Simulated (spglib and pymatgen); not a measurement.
This cell was written in a non-standard basis with a shifted origin.

```
CELL_PARAMETERS angstrom
     -4.40991     2.54606     0.00000
      1.46997     2.54606    -2.89018
     -4.40991     2.54606    -2.89018
ATOMIC_POSITIONS crystal
  N  0.92090 0.20748 0.65737
  N  0.92090 0.70748 0.15737
  Ta 0.08756 0.20748 0.15737
  Ta 0.08756 0.70748 0.65737
```

**Question.** Reduce this cell to its standard setting and name the space group.

**Answer.** Hexagonal, point group -6m2, Pearson symbol hP2; the primitive cell holds 2 atoms. Sites, in one of the equivalent choices of origin:

Space group P-6m2 (No. 187); a = 2.9399 Å, b = 2.9399 Å, c = 2.8902 Å, α = 90.00°, β = 90.00°, γ = 120.00°

| atom | site | symmetry | x | y | z |
|---|---|---|---|---|---|
| Ta | 1b | -6m2 | 0.0000 | 0.0000 | 0.5000 |
| N | 1e | -6m2 | 0.6667 | 0.3333 | 0.0000 |

The structure is the DFT-relaxed one (GGA, GGA+U or r2SCAN) of Materials Project entry mp-1459. Analysis: spglib and pymatgen, 0.01 Å.
